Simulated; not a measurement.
**RbCaH3: a sublattice moved along a line**

These are results of DFT PBE, scalar-relativistic, plane waves, PAW, not measurements. The runs took a 420 eV cutoff, a Γ-centred 6×6×6 mesh and Gaussian smearing (0.05 eV). No spin polarisation. Energies are free energies at this smearing, counted from the undisturbed cell; pressure is positive in compression.

Reference structure (as given, not relaxed at this level; it stands at -0.1 GPa, and it needn't be the usual structure):

```xyz
5
Lattice="4.5470 0.0000 0.0000 0.0000 4.5470 0.0000 0.0000 0.0000 4.5470" Properties=species:S:1:pos:R:3 pbc="T T T"
Rb    0.0000    0.0000    0.0000
Ca    2.2735    2.2735    2.2735
H     0.0000    2.2735    2.2735
H     2.2735    0.0000    2.2735
H     2.2735    2.2735    0.0000
```

Every Rb atom is moved by x along the Cartesian unit vector (0.577, 0.577, 0.577); the cell and all other atoms stay fixed.

```
  x (Å)  ΔE (meV/cell) force along x on the moved atoms (eV/Å) pressure (GPa) gap on the mesh (eV)
-0.1000            5.2                                     0.10            -0.1                  3.28
-0.0500            1.3                                     0.05            -0.1                  3.28
 0.0000            0.0                                     0.00            -0.1                  3.28
 0.0125            0.1                                    -0.01            -0.1                  3.28
 0.0250            0.3                                    -0.03            -0.1                  3.28
 0.0375            0.7                                    -0.04            -0.1                  3.28
 0.0625            2.0                                    -0.06            -0.1                  3.28
 0.0750            2.9                                    -0.08            -0.1                  3.28
 0.0875            3.9                                    -0.09            -0.1                  3.28
```

By symmetry 0.1000 repeats -0.1000, -0.0750 repeats 0.0750, 0.0500 repeats -0.0500, -0.0250 repeats 0.0250 in energy, with the opposite slope along the path.

Cost: 9 of the runs behind this (PBE single point; inputs of 5 atoms) took 1.7 to 4 s of wall time each (median 4 s), on one thread (processor not recorded). The program was a development build.
